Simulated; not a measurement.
Monolayer Ru (flat triangular-type, P6/mmm in the vacuum cell, 1 atoms) under equal strain ε along x and y, atoms relaxed, PBE in a plane-wave PAW code. Strained cells keep size and symmetry, so buckling is not allowed; words on stability below refer to the unstrained layer.

| ε (%) | tension xx (N/m) |
|---|---|
| -4 | -10.99 |
| -2 | -4.68 |
| 0 | 0.00 |
| 2 | ? |
| 4 | 5.63 |

Fit the shown tensions and predict the withheld one.

A parabola gives σ = 0.06 + 207.2ε + (-1708)ε² N/m, whose slope estimates C11 + C12. At ε = 0.02 that is 3.52 N/m. The run itself gave 3.23 N/m.

The layer was typed in or built on a layer type; whether it exists free-standing was not checked. It is flat by the symmetry kept. The cell was relaxed with PBE under the symmetry of its start; whether a distortion lowers the energy is not shown. Spin order of the final state: ferromagnetic, chosen from 2 collinear starts compared on coarse meshes (ties went to the first, and starts can fall back to one state), not a proven ground state.

Potentials: the later of the program's two PAW sets.
